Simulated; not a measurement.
Here is the system:

CdWO4:
```cif
data_Cd2O8W2
_chemical_formula_sum 'Cd2 W2 O8'
_space_group_name_H-M_alt 'P2/c'
_space_group_IT_number 13
_space_group_name_Hall '-P 2yc'
_cell_length_a 5.03552
_cell_length_b 5.89611
_cell_length_c 5.06898
_cell_angle_alpha 90.000
_cell_angle_beta 91.222
_cell_angle_gamma 90.000
loop_
_atom_site_label
_atom_site_type_symbol
_atom_site_symmetry_multiplicity
_atom_site_Wyckoff_symbol
_atom_site_fract_x
_atom_site_fract_y
_atom_site_fract_z
_atom_site_occupancy
Cd1 Cd 2 f 0.50000 0.30741 0.25000 1
W1 W 2 e 0.00000 0.17818 0.75000 1
O1 O 4 g 0.20156 0.09592 0.44983 1
O2 O 4 g 0.24176 0.63043 0.38493 1
```

This is the r²SCAN-relaxed structure.

### Question
All from DFT-r²SCAN with PAW potentials, unless another level is named. Predict the HSE06 gap on the r²SCAN cell.

### Answer
4.44 eV.

### Question
Predict the hole effective mass with spin–orbit coupling.

### Answer
0.50, 2.2, 3.1 mₑ (principal values).

### Question
Next, the weight of the valence-edge state by species (Voronoi cells)?

### Answer
O 86 %, Cd 12 %.

The first step of the workflow began from a Materials Project structure, measured or hypothetical; the Crystallography Open Database files this formula in space group No. 13, but the cells were not matched. Whether it is the stable phase at ambient conditions was not checked. The r²SCAN relaxation kept the symmetry of its start; its stability against distortions is not shown here. No spin polarisation was allowed. No Hubbard U is applied. Spin–orbit coupling is left out wherever it is not named.

Potentials: the later of the program's two PAW sets.
